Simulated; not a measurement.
**Cu2WSe4, a known structure type with other elements, at an estimated volume**

```
CELL_PARAMETERS angstrom
0.00000 5.73253 0.00000
5.73253 0.00000 0.00000
2.86627 2.86627 -5.30090
ATOMIC_POSITIONS crystal
W 0.00000 0.00000 0.00000
Cu 0.00000 0.50000 0.00000
Cu 0.50000 0.00000 0.00000
Se 0.35700 0.35700 0.76220
Se 0.64300 0.11920 0.23780
Se 0.88080 0.88080 0.76220
Se 0.11920 0.64300 0.23780
```

The numbers come from plane-wave PAW DFT: Nothing was relaxed.

**Band edges.** Within 0.7 eV of the edges, the states project mainly on Se p (65 %) and Cu d (30 %) below the gap and on W d (56 %) and Se p (27 %) above it.
**Stress.** The pressure is 5.8 GPa (compression positive), so with the atoms held at these fractions the cell would first expand; the forces are large, so a full relaxation may end otherwise. The principal stresses 4.5, 4.5, 8.5 GPa differ, so its shape would change too.
**Contacts.** W–Se at 2.31 Å: least valence density 0.83 e/Å³ and ELF 0.53 there. Cu–Se at 2.39 Å: least valence density 0.47 e/Å³ and ELF 0.25 there. These are pseudo-fields; inside the PAW spheres they differ from the all-electron ones.
**Formation energy.** -0.26 eV an atom against the elements' usual phases (free molecules for gases, crystals otherwise, with no correction for O₂ or N₂), so it is bound against them; other compounds may still compete. Relaxing would lower it.
**Forces.** The largest is on Se4 (and as large on other atoms): 2.03 eV/Å, components (0.84, 0.84, 1.64). It makes 159° with the line to a nearest neighbour, W1 at 2.31 Å, pointing away from it.
**Charges.** Bader charges in e: Cu +0.37, W +1.28, Se -0.50. In the mean W gives up most and Se takes most.
**Electronic structure.** The gap is 0.87 eV, indirect (the least direct gap found is 1.50 eV). A semilocal functional usually gives too small a gap.

Origin: a known structure type with other elements, at an estimated volume, so it need not be a known compound. Caveats: no spin-orbit coupling, which can shift this gap by tenths of an eV; atoms or cell far from equilibrium; wide smearing.

Timing: the run behind this (7 atoms in its input) took 2.7 min (wall time) on one thread of Arm Neoverse V1. Launch command: `dft run input.yaml --threads 1 --pin off --max-ram 2560MiB --backend cpu --events-out ev --progress --plain --runs-dir out`. The host was shared, and the program was a development build.
